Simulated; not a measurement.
BaClF in space group P4/nmm (No. 129; Ba on 2c, Cl on 2c, F on 2a) under volume change, r²SCAN in a plane-wave PAW code, shape and atoms relaxed at each volume.

```
V (Å³/atom)  E − E(relaxed) (meV/atom)  P (GPa)  gap on the k-mesh (eV)
-----------  -------------------------  -------  ----------------------
21.306                            33.3     5.55                    5.78
22.009                            13.9     3.36                    5.85
22.711                             3.3     1.53                    5.91
23.414                             0.0     0.00                    5.95
24.116                             2.9    -1.29                    5.99
24.818                            10.9    -2.35                    6.01
25.521                            23.1    -3.20                    6.03
```

What does a third-order Birch–Murnaghan fit give for V₀, B₀ and B′?

V₀ = 23.41 Å³/atom, B₀ = 46.4 GPa, B′ = 5.1.

How does the gap respond to pressure near equilibrium?

dE_g/d ln V ≈ 1.3 eV, so dE_g/dP = −(dE_g/d ln V)/B₀ ≈ -29 meV/GPa (for the gap sampled on this mesh).

The first step of the workflow began from a Materials Project structure, measured or hypothetical; the Crystallography Open Database files this formula in space group No. 129, but the cells were not matched. Its standing as an ambient phase is unchecked. Symmetry was held in the r²SCAN relaxation; its stability against distortions is not shown here. Spin–orbit coupling is left out wherever it is not named.

Potentials: the later of the program's two PAW sets.
